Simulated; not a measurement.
This cell of BiPt (NiAs type) is off equilibrium:

```yaml
crystal:
  lattice:
    - [4.42671, 0.00000, 0.00000]
    - [-2.21335, 3.83364, 0.00000]
    - [0.00000, 0.00000, 5.57471]
  atoms:
    - { symbol: Bi, position: [0.37318, 0.62682, 0.27989] }
    - { symbol: Bi, position: [0.66667, 0.33333, 0.75000] }
    - { symbol: Pt, position: [0.00000, 0.00000, 0.50000] }
    - { symbol: Pt, position: [0.00000, 0.00000, 0.00000] }
```

Method: PBE (plane waves to 420 eV, PAW, scalar-relativistic). k mesh 10×10×7 (Γ-centred), Fermi-Dirac smearing 0.05 eV. The energy includes the smearing's −TS. Stress and pressure are positive under compression. With partly filled bands, energies and forces of such displacements shift with the k mesh and the smearing. BiPt is run without spin polarisation. BiPt was relaxed with its symmetry unable to fall. Spin-orbit coupling is left out, though Bi and Pt are heavy.

Predict the force on every atom, in eV/Å.


| atom | Fx | Fy | Fz |
|---|---|---|---|
| Bi1 | -1.199 | 0.692 | -0.962 |
| Bi2 | 0.200 | -0.115 | 0.468 |
| Pt3 | 0.713 | -0.412 | 0.505 |
| Pt4 | 0.286 | -0.165 | -0.011 |

What is the stress tensor (GPa)?


```
    1.4      1.8      1.2
    1.8      3.5     -0.7
    1.2     -0.7      1.7
```
The pressure, a third of the trace, is 2.2 GPa.

In it atom 1 sits (0.265, -0.153, 0.167) Å away from its relaxed site. What is its energy relative to the relaxed cell?

295 meV/cell.

(For displaced atoms, the force is minus the slope of the energy, and its curvature is a force constant, which sets phonon frequencies.)
